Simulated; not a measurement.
CsCl (CsCl type, Pm-3m) at seven volumes, r²SCAN in a plane-wave PAW code, scaled uniformly. One row is withheld.

| V (Å³/atom) | P (GPa) | gap on the k-mesh (eV) |
|---|---|---|
| 32.295 | 2.20 | 5.81 |
| 33.360 | 1.33 | 5.85 |
| 34.425 | 0.60 | 5.88 |
| 35.489 | 0.00 | 5.91 |
| 36.554 | ? | ? |
| 37.619 | -0.92 | 5.73 |
| 38.684 | -1.26 | 5.60 |

### Question
Fit the shown pressures and predict the withheld one.

### Answer
P = (3/2)B₀(x^(7/2) − x^(5/2))[1 + (3/4)(B′ − 4)(x − 1)] with x = (V₀/V)^(2/3). Least squares on the six rows gives V₀ = 35.488 Å³/atom, B₀ = 18.3 GPa, B′ = 5.18. At V = 36.554, x = 0.9805 and P = -0.50 GPa. The run itself gave -0.50 GPa.

### Question
Do the same for the gap.

### Answer
A parabola in y = ln(V/V₀) gives E_g = 5.88 + (-1.2)y + (-23)y² eV; at y = 0.0296 that is 5.82 eV. The run gave 5.86 eV. The gap rises slowly up to V₀ and falls much faster beyond it, which suggests that another state becomes a band edge on the 7×7×7 mesh. A parabola rounds off such a kink, so it is a poor model here, unlike the smooth equation of state for the pressure.

Symmetry was held in the r²SCAN relaxation. Scalar-relativistic: spin–orbit coupling is off unless named, which matters more the heavier the elements.

Potentials: the later of the program's two PAW sets.
